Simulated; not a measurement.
A starting guess for SnSe2:

```xyz
3
Lattice="0.0000 3.1935 3.1935 3.1935 0.0000 3.1935 3.1935 3.1935 0.0000" Properties=species:S:1:pos:R:3 pbc="T T T"
Sn     0.0000     0.0000     0.0000
Se     1.5968     1.5968     1.5968
Se     4.7903     4.7903     4.7903
```

### Question
What pressure does PBE in a plane-wave PAW code find here?

### Answer
18.2 GPa.

### Question
Cell and atoms are relaxed under the start's symmetry. What changes?

### Answer
The volume grows by 25.5 % and the energy changes by -253 meV/atom; space group Fm-3m. Structure at the end of this first relaxation, on a coarse k-mesh:
```xyz
3
Lattice="0.0000 3.4446 3.4446 3.4446 0.0000 3.4446 3.4446 3.4446 0.0000" Properties=species:S:1:pos:R:3 pbc="T T T"
Sn     0.0000     0.0000     0.0000
Se     1.7223     1.7223     1.7223
Se     5.1669     5.1669     5.1669
```

A made-up cell: these elements were put on the sites of a structure type; neither database checked (COD, Materials Project) lists it. COD files the formula under space group No. 164, 217, so this cell is another polymorph or a model. Whether it is the stable phase at ambient conditions was not checked. The PBE relaxation kept the symmetry of its start; whether a distortion lowers the energy is not shown. Scalar-relativistic: spin–orbit coupling is off unless named, which matters more the heavier the elements.

Potentials: the later of the program's two PAW sets.
